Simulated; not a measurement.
Phonons of a relaxed structure of W by density-functional perturbation theory (low response-accuracy setting, no LO–TO term) at Γ and zone-boundary points with q components 0 or ½ of the primitive reciprocal vectors. The numbers are results of r2SCAN (plane waves to 500 eV, PAW, scalar-relativistic), not measurements. Γ-centred k-mesh 16×16×16, Fermi–Dirac smearing 0.05 eV. The values are rounded to 5 cm⁻¹; in metals and narrow-gap cells they move by 10 % and more with mesh and smearing.

```
CELL_PARAMETERS angstrom
     -1.58464     1.58464     1.58464
      1.58464    -1.58464     1.58464
      1.58464     1.58464    -1.58464
ATOMIC_POSITIONS crystal
  W  0.00000 0.00000 0.00000
```

Space group Im-3m (No. 229), bcc (W type).

```
q            wavenumbers (cm⁻¹; i marks imaginary)
-----------  -------------------------------------
Γ                                           0 (×3)
N (½, 0, 0)                          135, 155, 225
H (½, ½, ½)                               185 (×3)
```

No instability shows at these points (nothing beyond 15i cm⁻¹, the threshold used here). Other wavevectors were not sampled, so this does not prove stability.

No spin polarisation in the result.
